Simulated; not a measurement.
hypothetical WSe$_{2}$ (fluorite type, space group Fm-3m)

```xyz
3
Lattice="0.0000 3.1329 3.1329 3.1329 0.0000 3.1329 3.1329 3.1329 0.0000" Properties=species:S:1:pos:R:3 pbc="T T T"
W      0.0000     0.0000     0.0000
Se     1.5665     1.5665     1.5665
Se     4.6994     4.6994     4.6994
```

The slice is a {100} plane (indices of the conventional cell) through the point (0.000, 0.000, 0.000) (fractional), spanned by u = [100] and v = [0 1 -1] in vectors of this cell: u (4.43 Å) and v (4.43 Å, at 90° to u). It covers one period; positions are fractions (u, v).

Level of theory: PBE (plane waves to 420 eV, PAW, scalar-relativistic). k mesh 13×13×13. Inside the PAW spheres the values are not all-electron values, and peaks at nuclei hang on which shells count as valence. Relaxed WSe2 ends ferromagnetic. Spin-orbit coupling is left out, though W is heavy. WSe2 was placed on the fluorite prototype; in this space group it isn't among the measured cells at hand, so it is a hypothetical phase, unless it forms under other conditions; the measured ambient cells at hand have space group No. 194. WSe2 was relaxed with its symmetry unable to fall. The magnetic order is the one the run started from; other orders were not tried.

Three fields on this plane, each scaled to ten steps between its own extremes (0 low, 9 high; the total valence density on a logarithmic scale, the potential cut 8 eV below its top; x marks points blanked near nuclei; v = 0 in the bottom row):

Map A
```
|xxxxxxx987777777777789xxxxxx|
|xxxxxx98877777777777889xxxxx|
|xxxxxx98777666666677789xxxxx|
|xxxxx9887766666666677889xxxx|
|xxxx998776666555666677899xxx|
|xx9988776655555555566778899x|
|9988877665554444455566778889|
|8887776655444444444556677788|
|7777766554433333334455667777|
|7777665544333222333445566777|
|7776665543322222223345566677|
|7776655443322111223344556677|
|7776655443221212122344556677|
|7776655443321101123344556677|
|7776655443221212122344556677|
|7776655443322111223344556677|
|7776665543322222223345566677|
|7777665544333222333445566777|
|7777766554433333334455667777|
|8887776655444444444556677788|
|9988877665554444455566778889|
|xx9988776655555555566778899x|
|xxxx998776666555666677899xxx|
|xxxxx9887766666666677889xxxx|
|xxxxxx98777666666677789xxxxx|
|xxxxxx98877777777777889xxxxx|
|xxxxxxx987777777777789xxxxxx|
|xxxxxxx987777777777789xxxxxx|
```

Map B
```
|xxxxxxx333332222233333xxxxxx|
|xxxxxx64443322222334446xxxxx|
|xxxxxx75443322222334457xxxxx|
|xxxxx9865432211122345689xxxx|
|xxxx998754321111123457899xxx|
|xx6788875432111112345788876x|
|3345677653211000112356776543|
|3344555542110000011245555443|
|3344444322100000001223444443|
|3333333211000000000112333333|
|3333222110000000000011222333|
|2222211100000000000001112222|
|2222111000000000000000111222|
|2222111000000000000000111222|
|2222111000000000000000111222|
|2222211100000000000001112222|
|3333222110000000000011222333|
|3333333211000000000112333333|
|3344444322100000001223444443|
|3344555542110000011245555443|
|3345677653211000112356776543|
|xx6788875432111112345788876x|
|xxxx998754321111123457899xxx|
|xxxxx9865432211122345689xxxx|
|xxxxxx75443322222334457xxxxx|
|xxxxxx64443322222334446xxxxx|
|xxxxxxx333332222233333xxxxxx|
|xxxxxxx333332222233333xxxxxx|
```

Map C
```
|xxxxxxx004567777765400xxxxxx|
|xxxxxx00146777777764100xxxxx|
|xxxxxx00256777777765200xxxxx|
|xxxxx0014677888887764100xxxx|
|xxxx000356788888887653000xxx|
|xx0000256788888888876520000x|
|0000135678899999998876531000|
|0012456788999999999887654210|
|3445667889999999999988766544|
|5566778899999999999998877665|
|6677788999999999999999887776|
|6777888999999999999999888777|
|7777888999999999999999888777|
|7777888999999999999999888777|
|7777888999999999999999888777|
|6777888999999999999999888777|
|6677788999999999999999887776|
|5566778899999999999998877665|
|3445667889999999999988766544|
|0012456788999999999887654210|
|0000135678899999998876531000|
|xx0000256788888888876520000x|
|xxxx000356788888887653000xxx|
|xxxxx0014677888887764100xxxx|
|xxxxxx00256777777765200xxxxx|
|xxxxxx00146777777764100xxxxx|
|xxxxxxx004567777765400xxxxxx|
|xxxxxxx003566777665300xxxxxx|
```

Q: Assign the maps to these fields: ELF of the up spins; valence electron density; electrostatic potential energy of an electron, from the cell's mean.

A: A is the valence electron density; B is the ELF of the up spins; C is the electrostatic potential energy of an electron, from the cell's mean.
